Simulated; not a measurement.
A geometry of NiCl$_{2}$ away from equilibrium: the start of the relaxation of a randomly generated symmetric cell of NiCl2 (space group No. 24). All values below come from PBEsol (plane waves to 420 eV, PAW, scalar-relativistic). Γ-centred k-mesh 6×6×6 on the run's cell (coarser than for final values), Fermi–Dirac smearing 0.05 eV.

```xyz
6
Lattice="-2.5459 2.8708 4.6468 2.5459 -2.8708 4.6468 2.5459 2.8708 -4.6468" Properties=species:S:1:pos:R:3:forces:R:3 pbc="T T T" free_energy=-15848.938 pressure_GPa=10.5
Cl     1.6142     2.5002    -0.9217    1.5805    0.4387   -4.9973
Cl     0.9317     3.2414     3.7251   -1.5805   -0.4387   -4.9973
Cl     4.1600     0.3706     0.9217    1.5805   -0.4387    4.9973
Cl     0.9317     2.5002     0.9217   -1.5805    0.4387    4.9973
Ni     0.0000     1.4354     3.5070    0.0000    0.0000   -0.3138
Ni     0.0000     4.3062     1.1399    0.0000    0.0000    0.3138
```

Positions in Å, forces in eV/Å, free energy of the cell in eV (comparable only within this code, potentials and settings). Largest force: 5.26 eV/Å, on Cl1, Cl2, Cl3, Cl4 (atoms numbered as listed); the geometry lies 1.20 eV/atom above the end of its relaxation.

Spin-polarised start, with parallel moments on Ni.

No spin polarisation in the result: the starting moments vanished. A magnetic state may lie lower. The d or f electrons are treated with no Hubbard U. Without a van der Waals term the distances between weakly bound units are poorly fixed.

The run could not lose the symmetry of its start: the end is stationary, and may be a saddle point rather than a minimum.

The end of the path is a generated cell of NiCl2: the first start was made by a random draw of sites in a space group, and the end was not matched to a known phase here, so it may be hypothetical.
